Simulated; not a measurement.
Relaxed hypothetical Sb (diamond):

```yaml
crystal:
  lattice:
    - [0.00000, 6.98631, 6.98631]
    - [3.49316, 0.00000, 3.49316]
    - [3.49316, 3.49316, 0.00000]
  atoms:
    - { symbol: Sb, position: [0.37500, 0.75000, 0.75000] }
    - { symbol: Sb, position: [0.87500, 0.75000, 0.75000] }
    - { symbol: Sb, position: [0.25000, 0.50000, 0.50000] }
    - { symbol: Sb, position: [0.75000, 0.50000, 0.50000] }
```

The atoms are displaced by Q × the pattern below (from a DFPT mode at L = (0.5, 0.0, 0.0), largest move 1; Q in Å), at fixed cell. It is one choice among 2 degenerate patterns. (q is in reciprocal vectors of the primitive cell; the cell shown is doubled to hold the pattern.)

```tsv
atom	x	y	z
Sb1	0.285	-0.520	0.805
Sb2	-0.285	0.520	-0.805
Sb3	-0.285	0.520	-0.805
Sb4	0.285	-0.520	0.805
```

These are PBE (plane waves to 420 eV, PAW, scalar-relativistic) values and carry that method's errors. k mesh 6×12×12 (Γ-centred), Fermi-Dirac smearing 0.05 eV. The energy includes the smearing's −TS. With partly filled bands, energies and forces of such displacements shift with the k mesh and the smearing. Sb was placed on the diamond prototype; in this space group it isn't among the measured cells at hand, so it is a hypothetical phase, unless it forms under other conditions; the measured ambient cells at hand have space group No. 166. Sb was relaxed with its symmetry unable to fall. Spin-orbit coupling is left out, though Sb is heavy. The zero of ΔE is the undisplaced structure.

```
Q (Å)   ΔE (meV/cell)
------  -------------
-0.100            132
-0.067             58
-0.033             15
0.000               0
0.033              15
0.067              58
0.100             132
```

Question: Which DFPT wavenumber at L = (0.5, 0.0, 0.0) belongs to this mode?
(A) 121 cm⁻¹
(B) 101 cm⁻¹
(C) 69 cm⁻¹

Answer: A, 121 cm⁻¹. The curvature of the scan gives 121 cm⁻¹

(For displaced atoms, the force is minus the slope of the energy, and its curvature is a force constant, which sets phonon frequencies.)
